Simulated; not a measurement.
Clamped-ion strain scan in SrMg

The calculation used an electronic-structure code, DFT PBE, scalar-relativistic, plane waves, PAW. Settings: plane waves to 420 eV, k-mesh 12×12×12 (Γ-centred), Gaussian smearing 0.15 eV. No spin polarisation. Energies are free energies at this smearing, counted from the undisturbed cell; pressure is positive in compression.

The starting cell (as given, not relaxed at this level; it stands at 0.1 GPa, and it needn't be the usual structure):

```
Sr Mg
1.0
     0.00000    3.49951    3.49951
     3.49951    0.00000    3.49951
     3.49951    3.49951    0.00000
Sr Mg
1 1
Direct
  0.50000 0.50000 0.50000
  0.00000 0.00000 0.00000
```

The cell is strained by ε times the Voigt pattern (1, -1, 0, 0, 0, 0) (xx, yy, zz, yz, xz, xy; engineering shear) with fractional coordinates fixed. The cell is metallic on the mesh throughout.

(ε, ΔE (meV/atom)): (-0.0400, 21.0), (-0.0200, 5.2), (0.0000, 0.0), (0.0100, 1.3), (0.0300, 11.8)

Time and hardware: 5 of the runs behind this (PBE single point; inputs of 2 atoms) needed 3.9 to 15 s of wall time each (median 15 s), on one thread (processor not recorded). The program was a development build.
